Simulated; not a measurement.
A run. Input:

Input:
```yaml
crystal:
  lattice:
    - [2.7772554572, 0.0, 0.0]
    - [-1.3886277286, 2.4051737787, 0.0]
    - [0.0, 0.0, 13.4280532048]
  atoms:
    - { symbol: Re, position: [0.0, 0.0, 0.6667657849] }
    - { symbol: Re, position: [0.3333333333, 0.6666666667, 0.8331295086] }
    - { symbol: Re, position: [0.0, 0.0, 0.0] }
    - { symbol: Re, position: [0.3333333333, 0.6666666667, 0.1668704914] }
    - { symbol: Re, position: [0.0, 0.0, 0.3332342151] }
    - { symbol: Re, position: [0.6666666667, 0.3333333333, 0.5] }
kpoints:
  mp_grid: { grid: [17, 17, 3] }
basis: { xc_grid: 2 }
hamiltonian:
  xc: pbe
  pseudopotentials: { paw: { folder: ./paw }, kind: paw }
scf:
  occupations: { method: gaussian, width: 0.1 }
relax:
  f_tol: 0.01
  max_steps: 60
  cell: { stress_tol: 0.015 }
output: { eigenvalues: true }
```

Output (shortened):

```
Pseudopotential: Re, paw, valence charge 15
Functional definition: PBE
Crystal: 6 atoms, lattice volume = 89.696 Å³
Basis set: ecut = 420 eV, 1749 PW (Γ), exchange–correlation on 40×40×180 points (8 copies of the dense FFT grid, shifted against one another)
Bands: 54, of which v1, the nominal top of the filled ones, is band 45 counted from 1 (44 counted from 0)
Symmetry: 12 space group operations
Space group: P-6m2 (ITA 187), of the structure as read, at distance tolerance 4.5e-5 Å
k-points: 66 of 867 (time reversal used)
SCF iter   1: F=—  HF=-65216.944666 eV  |F-HF|=—  |Δ(HF+E_count)|=         —  Δρ=6.10e-2  dr2=3.29e0  ethr=3.10e-3  ⟨swp⟩=4.9  Hψ=10725  notcnv=0
preconditioner: auto → Kerker (q_TF=auto, 2.730 Å⁻¹)
SCF iter   2: F=—  HF=-65216.129293 eV  |F-HF|=—  |Δ(HF+E_count)|=   8.15e-1  Δρ=3.50e-2  dr2=1.04e0  ethr=3.10e-3  ⟨swp⟩=2.5  Hψ=5222  notcnv=0  defer=184
SCF iter   3: F=—  HF=-65215.789399 eV  |F-HF|=—  |Δ(HF+E_count)|=   3.40e-1  Δρ=3.52e-3  dr2=5.32e-3  ethr=1.16e-3  ⟨swp⟩=3.0  Hψ=6647  notcnv=0  defer=184
SCF iter   4: F=—  HF=-65215.790901 eV  |F-HF|=—  |Δ(HF+E_count)|=   1.50e-3  Δρ=5.25e-4  dr2=2.97e-4  ethr=5.91e-6  ⟨swp⟩=2.2  Hψ=6304  notcnv=0  defer=181
SCF iter   5: F=—  HF=-65215.790878 eV  |F-HF|=—  |Δ(HF+E_count)|=   2.34e-5  Δρ=8.77e-5  dr2=9.72e-6  ethr=3.30e-7  ⟨swp⟩=2.0  Hψ=4645  notcnv=0  defer=181
SCF iter   6: F=—  HF=-65215.790871 eV  |F-HF|=—  |Δ(HF+E_count)|=   6.85e-6  Δρ=1.54e-5  dr2=4.98e-7  ethr=1.08e-8  ⟨swp⟩=2.4  Hψ=5857  notcnv=0  defer=181
SCF iter   7: F=-65215.790871 eV  HF=-65215.790871 eV  |F-HF|=1.31e-8  |Δ(HF+E_count)|=   2.59e-8  Δρ=2.73e-6  dr2=1.68e-8  ethr=1.11e-10  ⟨swp⟩=8.8  Hψ=13239  notcnv=0
SCF 1 converged in 7 iterations: F = -65215.790871 eV  dr2 = 1.68e-8
relax step   1: F+E_penalty+E_count = -65215.79087107 eV  Δ(F+E_penalty+E_count) = +0.000e0 eV  max|allowed force component| = 2.449e-2 eV/Å  Δτ_max = 0.0000 Å  P = -0.018 GPa  Ω = 89.696 Å³  (7 SCF iters, dr2 threshold 1.00e-7 eV, accepted)
Crystal: 6 atoms, lattice volume = 89.683 Å³
iter 1 solved again at ethr=1.87e-6 eV; its pass at ethr=3.10e-3 eV (dr2=1.68e-3 eV) is discarded
SCF iter   1: F=—  HF=-65215.790945 eV  |F-HF|=—  |Δ(HF+E_count)|=         —  Δρ=5.53e-4  dr2=1.67e-3  ethr=1.87e-6  ⟨swp⟩=1.2  Hψ=11177  notcnv=0
preconditioner: auto → Kerker (q_TF=auto, 2.730 Å⁻¹)
SCF iter   2: F=—  HF=-65215.790885 eV  |F-HF|=—  |Δ(HF+E_count)|=   5.95e-5  Δρ=3.13e-4  dr2=5.92e-4  ethr=1.86e-6  ⟨swp⟩=1.0  Hψ=3564  notcnv=0
SCF iter   3: F=—  HF=-65215.790845 eV  |F-HF|=—  |Δ(HF+E_count)|=   3.98e-5  Δρ=4.10e-5  dr2=2.77e-6  ethr=6.58e-7  ⟨swp⟩=1.3  Hψ=3624  notcnv=0
SCF iter   4: F=—  HF=-65215.790842 eV  |F-HF|=—  |Δ(HF+E_count)|=   3.36e-6  Δρ=8.22e-6  dr2=1.35e-7  ethr=3.08e-9  ⟨swp⟩=2.0  Hψ=4941  notcnv=0
iter 5 did not close the SCF: its close was put off for the readings that it lacked (scf_convergence_deferred on its scf_iter line)
SCF iter   5: F=-65215.790842 eV  HF=-65215.790842 eV  |F-HF|=1.87e-9  |Δ(HF+E_count)|=   1.79e-8  Δρ=2.29e-6  dr2=4.74e-9  ethr=1.51e-10  ⟨swp⟩=2.4  Hψ=4685  notcnv=0
SCF iter   6: F=-65215.790842 eV  HF=-65215.790842 eV  |F-HF|=1.89e-10  |Δ(HF+E_count)|=  5.82e-10  Δρ=4.39e-7  dr2=2.64e-10  ethr=5.26e-12  ⟨swp⟩=2.6  Hψ=11235  notcnv=0
SCF 2 converged in 6 iterations: F = -65215.790842 eV  dr2 = 2.64e-10
relax step   2: F+E_penalty+E_count = -65215.79084193 eV  Δ(F+E_penalty+E_count) = +2.914e-5 eV  max|allowed force component| = 3.152e-2 eV/Å  Δτ_max = 0.0030 Å  P = +0.036 GPa  Ω = 89.683 Å³  energy of the carried Pulay correction = +8.109e-6 eV  (6 SCF …
Crystal: 6 atoms, lattice volume = 89.692 Å³
iter 1 solved again at ethr=6.62e-7 eV; its pass at ethr=3.10e-3 eV (dr2=5.96e-4 eV) is discarded
SCF iter   1: F=—  HF=-65215.790957 eV  |F-HF|=—  |Δ(HF+E_count)|=         —  Δρ=3.12e-4  dr2=5.91e-4  ethr=6.62e-7  ⟨swp⟩=1.1  Hψ=11185  notcnv=0
preconditioner: auto → Kerker (q_TF=auto, 2.730 Å⁻¹)
SCF iter   2: F=—  HF=-65215.790941 eV  |F-HF|=—  |Δ(HF+E_count)|=   1.61e-5  Δρ=1.77e-4  dr2=2.13e-4  ethr=6.57e-7  ⟨swp⟩=1.0  Hψ=3564  notcnv=0
SCF iter   3: F=—  HF=-65215.790928 eV  |F-HF|=—  |Δ(HF+E_count)|=   1.31e-5  Δρ=2.30e-5  dr2=9.90e-7  ethr=2.36e-7  ⟨swp⟩=1.2  Hψ=3589  notcnv=0
SCF iter   4: F=—  HF=-65215.790929 eV  |F-HF|=—  |Δ(HF+E_count)|=   1.66e-6  Δρ=4.59e-6  dr2=4.88e-8  ethr=1.10e-9  ⟨swp⟩=2.0  Hψ=4928  notcnv=0
SCF iter   5: F=—  HF=-65215.790929 eV  |F-HF|=—  |Δ(HF+E_count)|=   5.68e-9  Δρ=1.31e-6  dr2=1.77e-9  ethr=5.43e-11  ⟨swp⟩=2.1  Hψ=4814  notcnv=0
SCF iter   6: F=—  HF=-65215.790929 eV  |F-HF|=—  |Δ(HF+E_count)|=  1.89e-10  Δρ=2.42e-7  dr2=7.83e-11  ethr=1.96e-12  ⟨swp⟩=2.1  Hψ=4665  notcnv=0
SCF iter   7: F=-65215.790929 eV  HF=-65215.790929 eV  |F-HF|=7.28e-12  |Δ(HF+E_count)|=    0.00e0  Δρ=3.87e-8  dr2=1.38e-12  ethr=1.00e-12  ⟨swp⟩=5.5  Hψ=14583  notcnv=0
SCF 3 converged in 7 iterations: F = -65215.790929 eV  dr2 = 1.38e-12
relax step   3: F+E_penalty+E_count = -65215.79092935 eV  Δ(F+E_penalty+E_count) = -5.828e-5 eV  max|allowed force component| = 5.699e-4 eV/Å  Δτ_max = 0.0012 Å  P = -0.003 GPa  Ω = 89.692 Å³  energy of the carried Pulay correction = +2.409e-6 eV  (7 SCF iters, accepted)
Crystal: 6 atoms, lattice volume = 89.692 Å³
iter 1 solved again at ethr=1.36e-8 eV; its pass at ethr=3.10e-3 eV (dr2=1.22e-5 eV) is discarded
SCF iter   1: F=—  HF=-65215.790926 eV  |F-HF|=—  |Δ(HF+E_count)|=         —  Δρ=5.88e-7  dr2=1.05e-10  ethr=1.36e-8  ⟨swp⟩=4.2  Hψ=21556  notcnv=0
preconditioner: auto → Kerker (q_TF=auto, 2.730 Å⁻¹)
SCF iter   2: F=—  HF=-65215.790929 eV  |F-HF|=—  |Δ(HF+E_count)|=   2.45e-6  Δρ=3.01e-7  dr2=2.38e-11  ethr=1.00e-12  ⟨swp⟩=2.9  Hψ=7532  notcnv=0
SCF iter   3: F=—  HF=-65215.790929 eV  |F-HF|=—  |Δ(HF+E_count)|=  2.18e-11  Δρ=1.81e-7  dr2=8.77e-12  ethr=1.00e-12  ⟨swp⟩=1.0  Hψ=3564  notcnv=0
iter 4 did not close the SCF: its close was put off for the readings that it lacked (scf_convergence_deferred on its scf_iter line)
SCF iter   4: F=-65215.790929 eV  HF=-65215.790929 eV  |F-HF|=2.18e-11  |Δ(HF+E_count)|=  1.46e-11  Δρ=1.29e-8  dr2=9.66e-14  ethr=1.00e-12  ⟨swp⟩=1.0  Hψ=3564  notcnv=0
iter 5 did not close the SCF: its close was put off for the readings that it lacked (scf_convergence_deferred on its scf_iter line)
SCF iter   5: F=-65215.790929 eV  HF=-65215.790929 eV  |F-HF|=1.46e-11  |Δ(HF+E_count)|=  1.46e-11  Δρ=2.79e-9  dr2=7.98e-15  ethr=1.00e-12  ⟨swp⟩=1.0  Hψ=3564  notcnv=0
iter 6 did not close the SCF: its close was put off for the readings that it lacked (scf_convergence_deferred on its scf_iter line)
SCF iter   6: F=-65215.790929 eV  HF=-65215.790929 eV  |F-HF|=1.46e-11  |Δ(HF+E_count)|=  7.28e-12  Δρ=8.66e-10  dr2=7.59e-16  ethr=1.00e-12  ⟨swp⟩=1.0  Hψ=3564  notcnv=0
iter 7 did not close the SCF: its close was put off for the readings that it lacked (scf_convergence_deferred on its scf_iter line)
SCF iter   7: F=-65215.790929 eV  HF=-65215.790929 eV  |F-HF|=1.46e-11  |Δ(HF+E_count)|=  3.64e-11  Δρ=3.01e-10  dr2=8.61e-17  ethr=1.00e-12  ⟨swp⟩=1.0  Hψ=3564  notcnv=0
SCF iter   8: F=-65215.790929 eV  HF=-65215.790929 eV  |F-HF|=1.46e-11  |Δ(HF+E_count)|=  1.46e-11  Δρ=7.42e-11  dr2=4.41e-18  ethr=1.00e-12  ⟨swp⟩=1.0  Hψ=7392  notcnv=0
SCF 4 converged in 8 iterations: F = -65215.790929 eV  dr2 = 4.41e-18
relax step   4: F+E_penalty+E_count = -65215.79092892 eV  Δ(F+E_penalty+E_count) = +4.273e-7 eV  max|allowed force component| = 5.693e-4 eV/Å  Δτ_max = 0.0000 Å  P = -0.003 GPa  Ω = 89.692 Å³  stress off target by 3.25e-3 GPa  SCF on the basis re-selected at …
basis re-selected at this cell: Δ(F+E_penalty+E_count) = +4.273e-7 eV, ΔP =  0.000 GPa vs the last step
the relaxation is at rest under the 12 symmetry operations that the run kept from its start: a minimum is not shown …
SCF converged after 8 iterations
Stability not checked: this state was not tested for a lower state beside it, because too few of the mixer's solves of this state at the end of the SCF gave a …
Free energy (F): -65215.790929 eV
Harris-Foulkes:  -65215.790929 eV  (|F-HF|=1.46e-11)
Internal energy: -65215.768845 eV  (E = F + TS)
E sigma→0 (E₀):  -65215.779887 eV
Entropy (-TS):   -0.022084 eV (-3.681 meV/atom)
Fermi energy:    23.632333 eV
--- Per-component energies (eV) ---
  E_band       = -462.696743
  E_kinetic    = 3133.935018
  E_local      = -4708.900732  (includes V_loc(G=0)·N_el)
  E_nonlocal   = 480.407148
  E_hartree    = 1640.032430
  E_xc         = -2138.500290
  E_vxc        = -1739.454470  (∫ρ·V_xc dr)
  E_paw        = -52227.175992  (= ΣΔE_a)
  E_vpaw       = -908.748868  (= ΣTr[D̂ρ^β])
  E_aug_tail   = 0.000300  (compensation charges beyond the density's cutoff)
  E_ewald      = -11395.566727
  E_smearing   = -0.022084  (= −TS)
  E_closure    = 0.000000  (closes the sum)
  Σ components = -65215.790929   (vs F -65215.790929, Δ=0.00e0)
  [band-id]    e_kinetic+e_local+e_nonlocal+2·e_hartree+e_vxc+e_vpaw+e_augmentation_tail = -462.696743   (vs E_band -462.696743, Δ=1.43e-7)
--- Forces (eV/Å), atoms counted from 1 ---
  atom   1  Re     0.00000000     0.00000000    -0.00039272
  atom   2  Re     0.00000000     0.00000000    -0.00056929
  atom   3  Re     0.00000000     0.00000000     0.00000000
  atom   4  Re     0.00000000     0.00000000     0.00056929
  atom   5  Re     0.00000000     0.00000000     0.00039272
  atom   6  Re     0.00000000     0.00000000     0.00000000
  max |Σ_I F_I| component: 1.50e-17 eV/Å
--- Stress (GPa, compression-positive) ---
       -0.003249       0.000000       0.000000
        0.000000      -0.003249       0.000000
        0.000000       0.000000      -0.001488
  P = ⅓ Tr σ = -0.0027 GPa (-0.027 kbar)
--- Band table (eV; the first three rows and the last of 66) ---
  k-point 0: bands = ["-56.2529", "-56.2106", "-56.1988", "-56.1509", "-56.1477", "-56.0656", "-18.6756", "-18.3937", "-18.3804", "-17.7926", "-17.7818", "-17.6865", "-17.6865", "-17.6442", "-17.6442", "-17.6100", "-17.6100", "-17.5485", "-17.5485", …
  k-point 1: bands = ["-56.2525", "-56.2150", "-56.1921", "-56.1595", "-56.1418", "-56.0657", "-18.6449", "-18.5351", "-18.2019", "-17.9811", "-17.6852", "-17.6852", "-17.6502", "-17.6502", "-17.6257", "-17.5972", "-17.5972", "-17.5698", "-17.5698", …
  k-point 2: bands = ["-56.2499", "-56.2078", "-56.1963", "-56.1491", "-56.1459", "-56.0637", "-18.6632", "-18.3890", "-18.3760", "-17.8070", "-17.7970", "-17.7146", "-17.6958", "-17.6690", "-17.6524", "-17.6341", "-17.6181", "-17.5702", "-17.5645", …
  k-point 65: bands = ["-56.1456", "-56.1101", "-56.1099", "-56.0979", "-56.0978", "-56.0050", "-18.4369", "-18.4310", "-18.3906", "-18.3530", "-18.3179", "-18.2929", "-18.2322", "-18.2034", "-18.1850", "-18.1156", "-18.0803", "-17.9784", "-17.8962", …
--- Relaxed structure (3 steps of the walk, 2 accepted, 1 SCFs on fresh bases) ---
  F+E_penalty+E_count = -65215.79092892 eV   max|allowed force component| = 5.693e-4 eV/Å   (the final SCF, on the basis selected at the relaxed cell)
  cell:  # Å, volume = 89.6924 Å³
    - [2.777580672950535, 0.0, 0.0]
    - [-1.3887903364752674, 2.4054554238358397, 0.0]
    - [0.0, 0.0, 13.424294235644494]
  atoms:
    - { symbol: Re, position: [-1.233581138454445e-17, -1.8503717079240055e-17, 0.6666763791687431] }
    - { symbol: Re, position: [0.33333333333333326, 0.6666666666666665, 0.8331850842254013] }
    - { symbol: Re, position: [-1.2335811384544452e-17, -1.850371707924006e-17, 0.0] }
    - { symbol: Re, position: [0.33333333333333326, 0.6666666666666665, 0.16681491577459862] }
    - { symbol: Re, position: [-1.233581138454445e-17, -1.8503717079240055e-17, 0.3333236208312568] }
    - { symbol: Re, position: [0.6666666666666667, 0.33333333333333326, 0.5] }
```

Cost: about 60 core-seconds (a rough figure) on shared cores.

The start of the workflow was typed in or built on a structure type; neither database checked (COD, Materials Project) lists it. It is not the phase usual at ambient conditions (space group No. 194). The cell was relaxed with PBE under the symmetry of its start; whether a distortion lowers the energy is not shown. No spin polarisation was allowed. Scalar-relativistic: spin–orbit coupling is off unless named, which matters more the heavier the elements.

Potentials: the earlier of the program's two PAW sets.

The program is a plane-wave DFT code.
